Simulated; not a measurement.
Method: PBEsol, scalar-relativistic; no spin polarisation; PAW, 600 eV, Γ-centred 10×10×6 mesh, 0.05 eV Gaussian smearing; PAW files: the program's generated set soft_2.

A crystal of composition X2O, relaxed at this level of theory, gives this pattern between 10° and 80°.

Cu Kα1 powder pattern (kinematic, no thermal factors).
```json
{"2θ (°)": "13.75", "relative intensity": "6"}
{"2θ (°)": "26.38", "relative intensity": "19"}
{"2θ (°)": "27.70", "relative intensity": "23"}
{"2θ (°)": "29.86", "relative intensity": "100"}
{"2θ (°)": "38.63", "relative intensity": "23"}
{"2θ (°)": "42.09", "relative intensity": "2"}
{"2θ (°)": "46.56", "relative intensity": "22"}
{"2θ (°)": "48.78", "relative intensity": "1"}
{"2θ (°)": "50.36", "relative intensity": "22"}
{"2θ (°)": "54.30", "relative intensity": "3"}
{"2θ (°)": "55.04", "relative intensity": "22"}
{"2θ (°)": "56.30", "relative intensity": "18"}
{"2θ (°)": "57.22", "relative intensity": "3"}
{"2θ (°)": "62.04", "relative intensity": "6"}
{"2θ (°)": "64.06", "relative intensity": "7"}
{"2θ (°)": "64.55", "relative intensity": "3"}
{"2θ (°)": "71.00", "relative intensity": "8"}
{"2θ (°)": "73.53", "relative intensity": "1"}
{"2θ (°)": "74.27", "relative intensity": "3"}
{"2θ (°)": "75.97", "relative intensity": "16"}
{"2θ (°)": "76.76", "relative intensity": "7"}
{"2θ (°)": "79.66", "relative intensity": "5"}
```

Which lattice and cell does the pattern come from?

Trigonal, space group P-3m1 (No. 164), a = 3.898 Å, b = 3.898 Å, c = 6.435 Å, α = 90.00°, β = 90.00°, γ = 120.00°. The line positions fix the lattice at most, not the space group, and lines under 1 % of the strongest aren't listed; this is the group of the computed cell.

The calculation on X2O, where X is one element, gave:

- Band gap: zero (metallic)
- Density of states at the Fermi level: 1.2 states/(eV·atom)
- f electrons (orthogonalised atomic orbitals): X 0.41
- Formation energy from the elements (0 K, uncorrected): -1.61 eV/atom

Sites: X on 2d, O on 1a.

Which element is X?
A. Th
B. Ra
C. Fr
D. Ac

D. X is Ac, so the compound is Ac2O.

The structure was built from a prototype; whether the compound forms in it isn't claimed.

Scalar-relativistic only: spin–orbit splittings of the heavy atoms' levels are missing.

Time and hardware: the PBEsol single point behind this (3 atoms in its input) took 25 s on 4 threads (processor not recorded). The program was a development build.
